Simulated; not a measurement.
A run. Input:

Input:
```yaml
crystal:
  lattice:
    - [-1.5563473832, 1.5563473832, 1.5563473832]
    - [1.5563473832, -1.5563473832, 1.5563473832]
    - [1.5563473832, 1.5563473832, -1.5563473832]
  atoms:
    - { symbol: Mo, position: [0.0, 0.0, 0.0] }
kpoints:
  mp_grid: { grid: [18, 18, 18] }
basis: { xc_grid: 2 }
hamiltonian:
  xc: lda
  pseudopotentials: { kind: paw }
scf:
  occupations: { method: gaussian, width: 0.1 }
relax:
  f_tol: 0.01
  max_steps: 60
  cell: { stress_tol: 0.015 }
output: { eigenvalues: true }
```

Output (shortened):

```
Pseudopotential: Mo, paw, valence charge 14
Functional definition: SPW92
Crystal: 1 atoms, lattice volume = 15.079 Å³
Basis set: ecut = 420 eV, 321 PW (Γ), exchange–correlation on 40×40×40 points (8 copies of the dense FFT grid, shifted against one another)
Bands: 11, of which v1, the nominal top of the filled ones, is band 7 counted from 1 (6 counted from 0)
Symmetry: 48 space group operations
Space group: Im-3m (ITA 229), of the structure as read, at distance tolerance 2.5e-5 Å
k-points: 195 of 5832
SCF iter   1: F=—  HF=-4842.860272 eV  |F-HF|=—  |Δ(HF+E_count)|=         —  Δρ=7.44e-3  dr2=1.93e-3  ethr=1.77e-3  ⟨swp⟩=5.0  Hψ=12617  notcnv=0
preconditioner: auto → none
SCF iter   2: F=—  HF=-4842.859857 eV  |F-HF|=—  |Δ(HF+E_count)|=   4.15e-4  Δρ=3.63e-3  dr2=4.15e-4  ethr=1.38e-5  ⟨swp⟩=1.8  Hψ=4071  notcnv=0
SCF iter   3: F=—  HF=-4842.859792 eV  |F-HF|=—  |Δ(HF+E_count)|=   6.43e-5  Δρ=5.32e-4  dr2=3.19e-5  ethr=2.96e-6  ⟨swp⟩=3.0  Hψ=3479  notcnv=0
SCF iter   4: F=—  HF=-4842.859780 eV  |F-HF|=—  |Δ(HF+E_count)|=   1.26e-5  Δρ=9.80e-5  dr2=5.49e-7  ethr=2.28e-7  ⟨swp⟩=2.0  Hψ=3095  notcnv=0
SCF iter   5: F=—  HF=-4842.859780 eV  |F-HF|=—  |Δ(HF+E_count)|=   4.85e-8  Δρ=5.01e-5  dr2=1.48e-7  ethr=3.92e-9  ⟨swp⟩=2.0  Hψ=3493  notcnv=0
SCF iter   6: F=-4842.859780 eV  HF=-4842.859780 eV  |F-HF|=9.77e-9  |Δ(HF+E_count)|=   6.39e-8  Δρ=1.53e-5  dr2=1.25e-8  ethr=7.14e-10  ⟨swp⟩=4.3  Hψ=6946  notcnv=0
SCF 1 converged in 6 iterations: F = -4842.859780 eV  dr2 = 1.25e-8
relax step   1: F+E_penalty+E_count = -4842.85977963 eV  Δ(F+E_penalty+E_count) = +0.000e0 eV  max|allowed force component| = 0.000e0 eV/Å  Δτ_max = 0.0000 Å  P = -0.390 GPa  Ω = 15.079 Å³  (6 SCF iters, dr2 threshold 1.00e-7 eV, accepted)
Crystal: 1 atoms, lattice volume = 15.023 Å³
iter 1 solved again at ethr=3.10e-8 eV; its pass at ethr=3.10e-3 eV (dr2=4.34e-6 eV) is discarded
SCF iter   1: F=—  HF=-4842.859727 eV  |F-HF|=—  |Δ(HF+E_count)|=         —  Δρ=2.45e-4  dr2=2.99e-6  ethr=3.10e-8  ⟨swp⟩=2.0  Hψ=14760  notcnv=0
preconditioner: auto → none
SCF iter   2: F=—  HF=-4842.859728 eV  |F-HF|=—  |Δ(HF+E_count)|=   3.70e-7  Δρ=1.16e-4  dr2=6.58e-7  ethr=2.14e-8  ⟨swp⟩=1.0  Hψ=2145  notcnv=0
SCF iter   3: F=-4842.859728 eV  HF=-4842.859728 eV  |F-HF|=7.28e-11  |Δ(HF+E_count)|=   1.80e-7  Δρ=4.52e-6  dr2=1.11e-9  ethr=7.14e-10  ⟨swp⟩=3.0  Hψ=7614  notcnv=0
SCF 2 converged in 3 iterations: F = -4842.859728 eV  dr2 = 1.11e-9
relax step   2: F+E_penalty+E_count = -4842.85972794 eV  Δ(F+E_penalty+E_count) = +5.169e-5 eV  max|allowed force component| = 0.000e0 eV/Å  Δτ_max = 0.0000 Å  P = +0.713 GPa  Ω = 15.023 Å³  energy of the carried Pulay correction = +4.421e-6 eV  (3 SCF iters, …
Crystal: 1 atoms, lattice volume = 15.059 Å³
iter 1 solved again at ethr=1.19e-8 eV; its pass at ethr=3.10e-3 eV (dr2=1.67e-6 eV) is discarded
SCF iter   1: F=—  HF=-4842.859805 eV  |F-HF|=—  |Δ(HF+E_count)|=         —  Δρ=1.52e-4  dr2=1.17e-6  ethr=1.19e-8  ⟨swp⟩=2.0  Hψ=14765  notcnv=0
preconditioner: auto → none
SCF iter   2: F=—  HF=-4842.859805 eV  |F-HF|=—  |Δ(HF+E_count)|=   1.63e-7  Δρ=7.33e-5  dr2=2.60e-7  ethr=8.36e-9  ⟨swp⟩=1.0  Hψ=2145  notcnv=0
SCF iter   3: F=—  HF=-4842.859805 eV  |F-HF|=—  |Δ(HF+E_count)|=   7.58e-8  Δρ=3.29e-6  dr2=8.69e-10  ethr=1.85e-9  ⟨swp⟩=1.0  Hψ=2145  notcnv=0
SCF iter   4: F=—  HF=-4842.859805 eV  |F-HF|=—  |Δ(HF+E_count)|=  2.40e-10  Δρ=1.23e-6  dr2=1.44e-10  ethr=6.21e-12  ⟨swp⟩=2.0  Hψ=3514  notcnv=0
SCF iter   5: F=—  HF=-4842.859805 eV  |F-HF|=—  |Δ(HF+E_count)|=  2.64e-11  Δρ=4.27e-7  dr2=2.00e-11  ethr=1.03e-12  ⟨swp⟩=2.1  Hψ=2775  notcnv=0
SCF iter   6: F=-4842.859805 eV  HF=-4842.859805 eV  |F-HF|=0.00e0  |Δ(HF+E_count)|=  4.55e-12  Δρ=6.23e-8  dr2=3.89e-13  ethr=1.00e-12  ⟨swp⟩=3.1  Hψ=8951  notcnv=0
SCF 3 converged in 6 iterations: F = -4842.859805 eV  dr2 = 3.89e-13
relax step   3: F+E_penalty+E_count = -4842.85980545 eV  Δ(F+E_penalty+E_count) = -2.582e-5 eV  max|allowed force component| = 0.000e0 eV/Å  Δτ_max = 0.0000 Å  P = -0.001 GPa  Ω = 15.059 Å³  energy of the carried Pulay correction = +1.565e-6 eV  (6 SCF iters, accepted)
Crystal: 1 atoms, lattice volume = 15.059 Å³
iter 1 solved again at ethr=3.95e-8 eV; its pass at ethr=3.10e-3 eV (dr2=5.53e-6 eV) is discarded
SCF iter   1: F=—  HF=-4842.859805 eV  |F-HF|=—  |Δ(HF+E_count)|=         —  Δρ=6.83e-7  dr2=9.42e-12  ethr=3.95e-8  ⟨swp⟩=3.2  Hψ=18847  notcnv=0
preconditioner: auto → none
SCF iter   2: F=—  HF=-4842.859804 eV  |F-HF|=—  |Δ(HF+E_count)|=   4.12e-7  Δρ=4.65e-7  dr2=5.18e-12  ethr=6.73e-14 (applied; sched 1.00e-12)  ⟨swp⟩=3.3  Hψ=4929  notcnv=0
SCF iter   3: F=—  HF=-4842.859804 eV  |F-HF|=—  |Δ(HF+E_count)|=  2.73e-12  Δρ=2.80e-7  dr2=1.35e-12  ethr=3.70e-14 (applied; sched 1.00e-12)  ⟨swp⟩=2.0  Hψ=3487  notcnv=0
SCF iter   4: F=-4842.859804 eV  HF=-4842.859804 eV  |F-HF|=9.09e-13  |Δ(HF+E_count)|=  9.09e-13  Δρ=5.20e-8  dr2=1.01e-13  ethr=1.00e-12  ⟨swp⟩=4.0  Hψ=7011  notcnv=0
SCF 4 converged in 4 iterations: F = -4842.859804 eV  dr2 = 1.01e-13
relax step   4: F+E_penalty+E_count = -4842.85980409 eV  Δ(F+E_penalty+E_count) = +1.359e-6 eV  max|allowed force component| = 0.000e0 eV/Å  Δτ_max = 0.0000 Å  P = -0.001 GPa  Ω = 15.059 Å³  stress off target by 1.01e-3 GPa  SCF on the basis re-selected at …
basis re-selected at this cell: Δ(F+E_penalty+E_count) = +1.359e-6 eV, ΔP =  0.000 GPa vs the last step
SCF converged after 4 iterations
Stability not checked: this state was not tested for a lower state beside it, because too few of the mixer's solves of this state at the end of the SCF gave a …
Free energy (F): -4842.859804 eV
Harris-Foulkes:  -4842.859804 eV  (|F-HF|=9.09e-13)
Internal energy: -4842.857652 eV  (E = F + TS)
E sigma→0 (E₀):  -4842.858728 eV
Entropy (-TS):   -0.002152 eV (-2.152 meV/atom)
Fermi energy:    21.780359 eV
--- Per-component energies (eV) ---
  E_band       = -45.696136
  E_kinetic    = 442.868045
  E_local      = -762.434507  (includes V_loc(G=0)·N_el)
  E_nonlocal   = 147.869744
  E_hartree    = 251.543115
  E_xc         = -183.048970
  E_vxc        = -229.482028  (∫ρ·V_xc dr)
  E_paw        = -3089.525892  (= ΣΔE_a)
  E_vpaw       = -147.603659  (= ΣTr[D̂ρ^β])
  E_aug_tail   = 0.000032  (compensation charges beyond the density's cutoff)
  E_ewald      = -1650.602037
  E_core_change = 0.472816  (= ΣΔE_core)
  E_smearing   = -0.002152  (= −TS)
  E_closure    = 0.000000  (closes the sum)
  Σ components = -4842.859804   (vs F -4842.859804, Δ=0.00e0)
  [band-id]    e_kinetic+e_local+e_nonlocal+2·e_hartree+e_vxc+e_vpaw+e_augmentation_tail = -45.696141   (vs E_band -45.696136, Δ=-4.72e-6)
--- Forces (eV/Å), atoms counted from 1 ---
  atom   1  Mo     0.00000000     0.00000000     0.00000000
  max |Σ_I F_I| component: 0.0 eV/Å
--- Stress (GPa, compression-positive) ---
       -0.001015       0.000000       0.000000
        0.000000      -0.001015       0.000000
        0.000000       0.000000      -0.001015
  P = ⅓ Tr σ = -0.0010 GPa (-0.010 kbar)
--- Band table (eV; the first three rows and the last of 195) ---
  k-point 0: bands = ["-39.4065", "-12.6242", "-12.6242", "-12.6242", "14.3829", "20.3015", "20.3015", "20.3015", "23.4402", "23.4402", "36.5141"]
  k-point 1: bands = ["-39.3974", "-12.6759", "-12.6400", "-12.6247", "14.5264", "20.2194", "20.2888", "20.4370", "23.3160", "23.4421", "36.6245"]
  k-point 2: bands = ["-39.3711", "-12.8230", "-12.6852", "-12.6259", "14.9344", "19.9917", "20.2324", "20.8382", "23.0447", "23.4533", "36.8944"]
  k-point 194: bands = ["-38.8806", "-13.7109", "-13.7109", "-13.7109", "16.0027", "16.0027", "25.9678", "25.9678", "25.9678", "31.0668", "31.0668"]
--- Relaxed structure (3 steps of the walk, 2 accepted, 1 SCFs on fresh bases) ---
  F+E_penalty+E_count = -4842.85980409 eV   max|allowed force component| = 0.000e0 eV/Å   (the final SCF, on the basis selected at the relaxed cell)
  cell:  # Å, volume = 15.0594 Å³
    - [-1.5556626284745254, 1.5556626284745254, 1.5556626284745254]
    - [1.5556626284745254, -1.5556626284745254, 1.5556626284745254]
    - [1.5556626284745254, 1.5556626284745254, -1.5556626284745254]
  atoms:
    - { symbol: Mo, position: [0.0, 0.0, 0.0] }
```

Cost: around 10 core-seconds (rough) on shared cores.

Symmetry was held in the LDA relaxation. No spin polarisation was allowed. Scalar-relativistic: spin–orbit coupling is off unless named, which matters more the heavier the elements.

Potentials: the later of the program's two PAW sets.

The program is a plane-wave DFT code.
